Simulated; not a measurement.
**AcNiGe (BaPtSb-type structure)**

Level of theory: DFT, PBEsol, scalar-relativistic, collinear spin; plane waves to 600 eV with PAW datasets, Γ-centred 8×8×8 mesh, 0.05 eV Gaussian smearing; PAW files: the program's generated set soft_2.

```yaml
crystal:
  lattice:
    - [4.14503, 0.00000, 0.00000]
    - [-2.07252, 3.58970, 0.00000]
    - [0.00000, 0.00000, 4.47547]
  atoms:
    - { symbol: Ac, position: [0.00000, 0.00000, 0.00000] }
    - { symbol: Ni, position: [0.66667, 0.33333, 0.50000] }
    - { symbol: Ge, position: [0.33333, 0.66667, 0.50000] }
```

This is a trial structure made by placing the elements on a prototype's sites, so it needn't be the stable form.

Magnetic state: non-magnetic, site spin moments none.

The cell above was scaled in volume, and shape and atoms were relaxed at each volume within its symmetry. Energies are counted from the cell above.

The cell is relaxed to zero pressure at this level.

```
V (Å³/atom)  ΔE (meV/atom)  P (GPa)
      21.31            9.7      3.7
      21.75            2.2      1.7
      22.20            0.0     -0.1
      22.64            2.6     -1.8
      23.09            9.5     -3.2
```

Task: What do the points give for the equilibrium volume, the bulk modulus and its pressure derivative (third-order Birch–Murnaghan)?

Result: V0 = 22.17 Å³/atom, B0 = 86 GPa, B0′ = 3.9.

B0·V0 = 86.5 GPa × 22.17 Å³ = 11.97 eV/atom sets the scale: near the minimum ΔE ≈ ½ B0 V0 x², with x = V/V0 − 1, and a pressure of 0.9 GPa squeezes the volume by about 1 %. At the ends of the curve: x = −3.9 % predicts 9.1 meV/atom and the run gives 9.7; x = +4.1 % predicts 10.1 meV/atom and the run gives 9.5. Compression costs more and expansion less than the parabola says, since the crystal stiffens as it shrinks; B0′ measures that.

Scalar-relativistic only: spin–orbit splittings of the heavy atoms' levels are missing. The starting moments died out; a magnetic state reached from other starts isn't excluded. The run is a metal.

Cost: 4 of the runs behind this (PBEsol fixed-volume relaxation; inputs of 3 atoms) took 20 to 23 s of wall time each, on 4 threads of Intel Xeon 6975P-C (Granite Rapids). Launch command: `dft run input.yaml --threads 4 --pin off --max-ram 4096MiB --backend cpu --events-out ev --progress --plain --runs-dir out`. The hosts were shared, and the program was a development build.
